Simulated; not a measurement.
Zincblende alloy of ZnSe and BeSe (60 of 64 Zn sites exchanged), 128 atoms

PAW, plane waves. PBEsol relaxation of volume and atoms (shape held) at the single k point (½, ½, ½); single points on the relaxed atoms at the Γ point alone, onto which points of the small cell's zone fold. Arrangement: random. No spin–orbit coupling unless named.

Relaxed structure:

```yaml
crystal:
  lattice:
    - [0.00000, 10.32230, 10.32230]
    - [10.32230, 0.00000, 10.32230]
    - [10.32230, 10.32230, 0.00000]
  atoms:
    - { symbol: Be, position: [0.00003, 0.00288, 0.00296] }
    - { symbol: Be, position: [0.49934, 0.99985, 0.00021] }
    - { symbol: Be, position: [0.99961, 0.49735, 0.00003] }
    - { symbol: Be, position: [0.99987, 0.99999, 0.49733] }
    - { symbol: Be, position: [0.25016, 0.24736, 0.25000] }
    - { symbol: Be, position: [0.50229, 0.50016, 0.00012] }
    - { symbol: Be, position: [0.50021, 0.99968, 0.50014] }
    - { symbol: Be, position: [0.74992, 0.24988, 0.25000] }
    - { symbol: Be, position: [0.99751, 0.50001, 0.50192] }
    - { symbol: Be, position: [0.25033, 0.75235, 0.25028] }
    - { symbol: Be, position: [0.25013, 0.25006, 0.74983] }
    - { symbol: Be, position: [0.50030, 0.49978, 0.49775] }
    - { symbol: Be, position: [0.74730, 0.75041, 0.25175] }
    - { symbol: Be, position: [0.74928, 0.24937, 0.75050] }
    - { symbol: Be, position: [0.25192, 0.74948, 0.74726] }
    - { symbol: Be, position: [0.75012, 0.75008, 0.74975] }
    - { symbol: Be, position: [0.99971, 0.00008, 0.25051] }
    - { symbol: Be, position: [0.25008, 0.24962, 0.99986] }
    - { symbol: Be, position: [0.49984, 0.99991, 0.25031] }
    - { symbol: Be, position: [0.74986, 0.24994, 0.00010] }
    - { symbol: Be, position: [0.99773, 0.49753, 0.25198] }
    - { symbol: Be, position: [0.25284, 0.75227, 0.99740] }
    - { symbol: Be, position: [0.25010, 0.24735, 0.50214] }
    - { symbol: Be, position: [0.50252, 0.49991, 0.25021] }
    - { symbol: Be, position: [0.74761, 0.74988, 0.99989] }
    - { symbol: Be, position: [0.50016, 0.00013, 0.74970] }
    - { symbol: Be, position: [0.74999, 0.24988, 0.49990] }
    - { symbol: Be, position: [0.00017, 0.49999, 0.74949] }
    - { symbol: Be, position: [0.25012, 0.74998, 0.49980] }
    - { symbol: Be, position: [0.74973, 0.75013, 0.50005] }
    - { symbol: Be, position: [0.99974, 0.25048, 0.00000] }
    - { symbol: Be, position: [0.25002, 0.00005, 0.24964] }
    - { symbol: Be, position: [0.49979, 0.24776, 0.00224] }
    - { symbol: Be, position: [0.74994, 0.00016, 0.24997] }
    - { symbol: Be, position: [0.99994, 0.25191, 0.49766] }
    - { symbol: Be, position: [0.50020, 0.75013, 0.99992] }
    - { symbol: Be, position: [0.25261, 0.00012, 0.75016] }
    - { symbol: Be, position: [0.50006, 0.24979, 0.49991] }
    - { symbol: Be, position: [0.75038, 0.49969, 0.24956] }
    - { symbol: Be, position: [0.74777, 0.99957, 0.74988] }
    - { symbol: Be, position: [0.99989, 0.74967, 0.49994] }
    - { symbol: Be, position: [0.24772, 0.49936, 0.74992] }
    - { symbol: Be, position: [0.50034, 0.75197, 0.49736] }
    - { symbol: Be, position: [0.75292, 0.49984, 0.75006] }
    - { symbol: Be, position: [0.25054, 0.00010, 0.99999] }
    - { symbol: Be, position: [0.74471, 0.00210, 0.00278] }
    - { symbol: Be, position: [0.99972, 0.24983, 0.24993] }
    - { symbol: Be, position: [0.24982, 0.49714, 0.00002] }
    - { symbol: Be, position: [0.25227, 0.99983, 0.49737] }
    - { symbol: Be, position: [0.50220, 0.24732, 0.25015] }
    - { symbol: Be, position: [0.75019, 0.49987, 0.00006] }
    - { symbol: Be, position: [0.74992, 0.99992, 0.49992] }
    - { symbol: Be, position: [0.99748, 0.75224, 0.25271] }
    - { symbol: Be, position: [0.00000, 0.25262, 0.75006] }
    - { symbol: Be, position: [0.24999, 0.50002, 0.50243] }
    - { symbol: Be, position: [0.49994, 0.75025, 0.24973] }
    - { symbol: Be, position: [0.49959, 0.24781, 0.74986] }
    - { symbol: Be, position: [0.75204, 0.49980, 0.49743] }
    - { symbol: Be, position: [0.99960, 0.74745, 0.74703] }
    - { symbol: Be, position: [0.50026, 0.75292, 0.74973] }
    - { symbol: Se, position: [0.06308, 0.06424, 0.06427] }
    - { symbol: Se, position: [0.55968, 0.06262, 0.06522] }
    - { symbol: Se, position: [0.06537, 0.54907, 0.06831] }
    - { symbol: Se, position: [0.06694, 0.06740, 0.54859] }
    - { symbol: Se, position: [0.31666, 0.29997, 0.31661] }
    - { symbol: Se, position: [0.56285, 0.56278, 0.06390] }
    - { symbol: Se, position: [0.56270, 0.06259, 0.56249] }
    - { symbol: Se, position: [0.81262, 0.31249, 0.31260] }
    - { symbol: Se, position: [0.06262, 0.56248, 0.56228] }
    - { symbol: Se, position: [0.31289, 0.81393, 0.31273] }
    - { symbol: Se, position: [0.31250, 0.31232, 0.81270] }
    - { symbol: Se, position: [0.56685, 0.56658, 0.54992] }
    - { symbol: Se, position: [0.81113, 0.81391, 0.31263] }
    - { symbol: Se, position: [0.81250, 0.31235, 0.81275] }
    - { symbol: Se, position: [0.31263, 0.81376, 0.81107] }
    - { symbol: Se, position: [0.81247, 0.81249, 0.81253] }
    - { symbol: Se, position: [0.06272, 0.06280, 0.31117] }
    - { symbol: Se, position: [0.31374, 0.31101, 0.06281] }
    - { symbol: Se, position: [0.56385, 0.06121, 0.31291] }
    - { symbol: Se, position: [0.81250, 0.31266, 0.06261] }
    - { symbol: Se, position: [0.05014, 0.56665, 0.31642] }
    - { symbol: Se, position: [0.31407, 0.81276, 0.06273] }
    - { symbol: Se, position: [0.06742, 0.06754, 0.81769] }
    - { symbol: Se, position: [0.31268, 0.31251, 0.56252] }
    - { symbol: Se, position: [0.56420, 0.56292, 0.31128] }
    - { symbol: Se, position: [0.80000, 0.81671, 0.06652] }
    - { symbol: Se, position: [0.56136, 0.06138, 0.81290] }
    - { symbol: Se, position: [0.81248, 0.31237, 0.56286] }
    - { symbol: Se, position: [0.06136, 0.56105, 0.81268] }
    - { symbol: Se, position: [0.31406, 0.81255, 0.56108] }
    - { symbol: Se, position: [0.56885, 0.56771, 0.81593] }
    - { symbol: Se, position: [0.81257, 0.81255, 0.56257] }
    - { symbol: Se, position: [0.06274, 0.31119, 0.06278] }
    - { symbol: Se, position: [0.31391, 0.06119, 0.31142] }
    - { symbol: Se, position: [0.56257, 0.31265, 0.06269] }
    - { symbol: Se, position: [0.81258, 0.06262, 0.31272] }
    - { symbol: Se, position: [0.06741, 0.81751, 0.06733] }
    - { symbol: Se, position: [0.06262, 0.31250, 0.56259] }
    - { symbol: Se, position: [0.31734, 0.56722, 0.31729] }
    - { symbol: Se, position: [0.56121, 0.81279, 0.06274] }
    - { symbol: Se, position: [0.31405, 0.06284, 0.81278] }
    - { symbol: Se, position: [0.56268, 0.31250, 0.56251] }
    - { symbol: Se, position: [0.81237, 0.56294, 0.31113] }
    - { symbol: Se, position: [0.80121, 0.06469, 0.81720] }
    - { symbol: Se, position: [0.06285, 0.81259, 0.56071] }
    - { symbol: Se, position: [0.30147, 0.56484, 0.81540] }
    - { symbol: Se, position: [0.56270, 0.81256, 0.56257] }
    - { symbol: Se, position: [0.81409, 0.56280, 0.81271] }
    - { symbol: Se, position: [0.31262, 0.06265, 0.06262] }
    - { symbol: Se, position: [0.81252, 0.06266, 0.06269] }
    - { symbol: Se, position: [0.06271, 0.31232, 0.31251] }
    - { symbol: Se, position: [0.31673, 0.56659, 0.04969] }
    - { symbol: Se, position: [0.31273, 0.06110, 0.56385] }
    - { symbol: Se, position: [0.56256, 0.31250, 0.31269] }
    - { symbol: Se, position: [0.81263, 0.56253, 0.06254] }
    - { symbol: Se, position: [0.81256, 0.06258, 0.56258] }
    - { symbol: Se, position: [0.06279, 0.81272, 0.31388] }
    - { symbol: Se, position: [0.06283, 0.31395, 0.81265] }
    - { symbol: Se, position: [0.31288, 0.56272, 0.56378] }
    - { symbol: Se, position: [0.56139, 0.81397, 0.31234] }
    - { symbol: Se, position: [0.56472, 0.30153, 0.81679] }
    - { symbol: Se, position: [0.81117, 0.56264, 0.56370] }
    - { symbol: Se, position: [0.06908, 0.80532, 0.80339] }
    - { symbol: Se, position: [0.56295, 0.81400, 0.81263] }
    - { symbol: Zn, position: [0.00066, 0.00383, 0.74823] }
    - { symbol: Zn, position: [0.50114, 0.50112, 0.75009] }
    - { symbol: Zn, position: [0.00029, 0.74901, 0.00276] }
    - { symbol: Zn, position: [0.25062, 0.50055, 0.25032] }
```

Q: What are the mean bond lengths by pair (pairs within 1.2 times the sum of covalent radii, less contacts 15 % beyond the pair's median; cation–cation pairs of compounds aside; long ionic contacts are cut short by that bound)?

A: Be–Se 2.226 ± 0.011 Å (standard deviation, 240 bonds); Se–Zn 2.384 ± 0.005 Å (standard deviation, 16 bonds).

Q: What gap lies between the top filled and the lowest empty level in the single points?

A: HSE06 with spin–orbit coupling 3.29 eV (25 min on NVIDIA GB300).
